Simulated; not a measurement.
Relaxed TaS2 (CdI2 type):

```
TaS2
1.0
    3.32882     0.00000     0.00000
   -1.66441     2.88285     0.00000
    0.00000     0.00000     5.78549
Ta S
1 2
Direct
  0.00000   0.00000   0.00000
  0.33333   0.66667   0.26700
  0.66667   0.33333   0.73300
```

In each cell atom 3 (S, nearest neighbour Ta at 2.466 Å; its periodic images, 3.3 Å or more away, move with it) moves by s·(0.000, 0.000, 1.000) (along Cartesian z), the rest being held.

Calculation: PBE-D3(BJ) (plane waves to 420 eV, PAW, scalar-relativistic). k mesh 13×13×7 (Γ-centred), Fermi-Dirac smearing 0.05 eV. E stands for the smeared free energy. With partly filled bands, energies and forces of such displacements shift with the k mesh and the smearing. Spin-orbit coupling is left out, though Ta is heavy. TaS2 is run without spin polarisation. TaS2 was relaxed with its symmetry unable to fall. The zero of ΔE is the undisplaced structure.

Successive frames, forces in eV/Å:

| frame | ΔE (eV/cell) | F on Ta1 | F on S2 | F on S3 |
|---|---|---|---|---|
| s = -0.490 Å | 1.288 | (0.000, 0.000, -3.383) | (0.000, 0.000, -0.922) | (0.000, 0.000, 4.305) |
| s = -0.392 Å | 0.884 | (0.000, 0.000, -3.126) | (0.000, 0.000, -0.776) | (0.000, 0.000, 3.902) |
| s = -0.294 Å | 0.531 | (0.000, 0.000, -2.671) | (0.000, 0.000, -0.604) | (0.000, 0.000, 3.275) |
| s = -0.196 Å | 0.250 | (0.000, 0.000, -2.005) | (0.000, 0.000, -0.408) | (0.000, 0.000, 2.412) |

Problem. What are the energy and the forces in the next frame, s = -0.098 Å?

Solution. ΔE (eV/cell) = 0.066.

```json
[
 {"atom": "Ta1", "Fx": "0.000", "Fy": "0.000", "Fz": "-1.106"},
 {"atom": "S2", "Fx": "0.000", "Fy": "0.000", "Fz": "-0.206"},
 {"atom": "S3", "Fx": "0.000", "Fy": "0.000", "Fz": "1.312"}
]
```

(A displaced cell: forces are minus the slopes of the energy, force constants its curvatures, and phonons follow from these.)
